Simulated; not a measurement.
HgS:
```
CELL_PARAMETERS angstrom
      0.00000     2.96163     2.96163
      2.96163     0.00000     2.96163
      2.96163     2.96163     0.00000
ATOMIC_POSITIONS crystal
  S  0.75000 0.75000 0.75000
  Hg 0.00000 0.00000 0.00000
```

Relaxed with HSE06. Special points in fractions of this cell's reciprocal vectors: Γ (0.000, 0.000, 0.000); X (0.500, 0.000, 0.500); U (0.625, 0.250, 0.625); K (0.375, 0.375, 0.750); L (0.500, 0.500, 0.500); W (0.500, 0.250, 0.750).

Question: List the band energies nearest the valence-band maximum at these points for plane-wave PAW HSE06.

Answer: In eV from the valence-band maximum; about four levels below and three above (degenerate sets whole), none deeper than 8.9 eV; … stands for higher levels left out; points with the same levels are listed once.

| k | below | above |
|---|---|---|
| Γ | -7.01 -7.01 0.00 0.00 0.00 | 0.37 … |
| X | -6.56 -5.07 -2.37 -2.37 | 4.20 4.32 9.60 |
| U | -6.35 -5.26 -2.93 -1.92 | 4.32 5.70 9.15 |
| L | -6.60 -5.60 -0.99 -0.99 | 2.53 7.84 7.84 |
| W | -6.26 -5.29 -2.81 -2.43 | 4.89 6.26 7.82 |

Space group F-43m (zinc blende). The HSE06 relaxation kept the symmetry of its start. The hybrid was solved on a coarse mesh, the path and, where they were found, the r²SCAN edge points; its band edges are the extreme levels among these. Scalar-relativistic: spin–orbit coupling is off unless named, which matters more the heavier the elements.

Potentials: the later of the program's two PAW sets.
